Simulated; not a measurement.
According to DFT-PBEsol with PAW potentials, Li in the fcc (Cu type) structure (Fm-3m) relaxes to a = 4.322 Å. Li has 12 nearest neighbours from 3.06 Å (cuboctahedral).

Electronic character: metallic (no gap).

The workflow started from a Materials Project entry (that database holds measured and hypothetical structures alike); the Crystallography Open Database files this formula in space group No. 225, but the cells were not matched. It is not the phase usual at ambient conditions (space group No. 229). The PBEsol relaxation kept the symmetry of its start; its stability against distortions is not shown here.

Potentials: the earlier of the program's two PAW sets. The files were generated under PBE; for other functionals the program regenerates the frozen cores, and for LDA and PBEsol the local potential too.
